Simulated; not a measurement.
TaS2 (CdI2 type, P-3m1) under volume change, PBE+D3(BJ) in a plane-wave PAW code, shape and atoms relaxed at each volume.

| V (Å³/atom) | E − E(relaxed) (meV/atom) | P (GPa) |
|---|---|---|
| 16.814 | 28.7 | 6.34 |
| 17.368 | 11.5 | 3.68 |
| 17.923 | 2.6 | 1.53 |
| 18.477 | 0.0 | 0.00 |
| 19.031 | … | … |
| 19.586 | … | … |
| 20.140 | 15.1 | -2.41 |

Problem. Complete the blanks.

Solution. 
- 19.586, E − E(relaxed) (meV/atom): 7.5
- 19.586, P (GPa): -1.96
- 19.031, E − E(relaxed) (meV/atom): 2.1
- 19.031, P (GPa): -1.16

Problem. What does a third-order Birch–Murnaghan fit give for V₀, B₀ and B′?

Solution. V₀ = 18.47 Å³/atom, B₀ = 44.1 GPa, B′ = 9.6.

This is a known high-temperature phase of the composition, computed here at zero pressure and temperature. The PBE+D3(BJ) relaxation kept the symmetry of its start; whether a distortion lowers the energy is not shown. The run is not spin-polarised. Scalar-relativistic: spin–orbit coupling is off unless named, which matters more the heavier the elements.

Potentials: the later of the program's two PAW sets.
